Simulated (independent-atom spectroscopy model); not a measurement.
**X-ray reflectivity of CuO / SrTiO₃**

Simulated: specular X-ray reflectivity by Parratt recursion with Névot-Croce roughness and Henke factors; no beam divergence or background; θ is the grazing angle of incidence, not 2θ. Photon energy 8047.8 eV; layers from the top.

| layer | density (g/cm³) | thickness (nm) | roughness of its top (nm) |
| --- | --- | --- | --- |
| CuO | 6.08 | 1.63 | 0.54 |
| SrTiO₃ | 5.12 | substrate | 0.34 |

```
θ (°)  log₁₀ R
  0.1    -0.01
 0.15    -0.01
  0.2    -0.02
 0.25    -0.04
  0.3    -0.11
 0.35    -0.80
  0.4    -1.23
 0.45    -1.53
  0.5    -1.77
 0.55    -1.97
  0.6    -2.15
 0.65    -2.32
  0.7    -2.46
 0.75    -2.60
  0.8    -2.73
 0.85    -2.85
  0.9    -2.97
 0.95    -3.08
    1    -3.19
 1.05    -3.30
  1.1    -3.40
 1.15    -3.50
  1.2    -3.60
 1.25    -3.70
  1.3    -3.80
 1.35    -3.90
  1.4    -4.00
 1.45    -4.10
  1.5    -4.20
 1.55    -4.30
  1.6    -4.40
 1.65    -4.51
  1.7    -4.61
 1.75    -4.72
  1.8    -4.83
 1.85    -4.94
  1.9    -5.05
 1.95    -5.17
    2    -5.28
 2.05    -5.40
  2.1    -5.53
 2.15    -5.66
  2.2    -5.79
 2.25    -5.92
  2.3    -6.06
 2.35    -6.20
  2.4    -6.35
 2.45    -6.50
  2.5    -6.65
 2.55    -6.80
  2.6    -6.94
 2.65    -7.08
  2.7    -7.21
 2.75    -7.32
  2.8    -7.40
 2.85    -7.47
  2.9    -7.51
 2.95    -7.54
    3    -7.57
 3.05    -7.59
```

The reflectivity stays below one half from 0.35° on. Away from its ends the grid shows no minima deeper than 0.02 in log₁₀ R, and log₁₀ R is -7.6 at 3.05°.
